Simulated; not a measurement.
KBr (rock salt, space group No. 225) under volume change, r²SCAN in a plane-wave PAW code, scaled uniformly.

| V (Å³/atom) | E − E(relaxed) (meV/atom) | P (GPa) | gap on the k-mesh (eV) |
|---|---|---|---|
| 32.833 | 17.5 | 1.90 | 5.35 |
| 33.915 | 7.3 | 1.15 | 5.25 |
| 34.998 | 1.7 | 0.53 | 5.15 |
| 36.080 | 0.0 | 0.00 | 5.07 |
| 37.163 | 1.5 | -0.44 | 4.98 |
| 38.245 | 5.7 | -0.80 | 4.91 |
| 39.327 | 12.2 | -1.11 | 4.84 |

Task: What does a third-order Birch–Murnaghan fit give for V₀, B₀ and B′?

Result: V₀ = 36.09 Å³/atom, B₀ = 15.9 GPa, B′ = 4.9.

Task: How does the gap respond to pressure near equilibrium?

Result: dE_g/d ln V ≈ -2.8 eV, so dE_g/dP = −(dE_g/d ln V)/B₀ ≈ 180 meV/GPa (for the gap sampled on this mesh).

Space group Fm-3m (rock salt). Symmetry was held in the r²SCAN relaxation; phonons on a q-mesh show no instability. Spin–orbit coupling is left out wherever it is not named.

Potentials: the later of the program's two PAW sets.
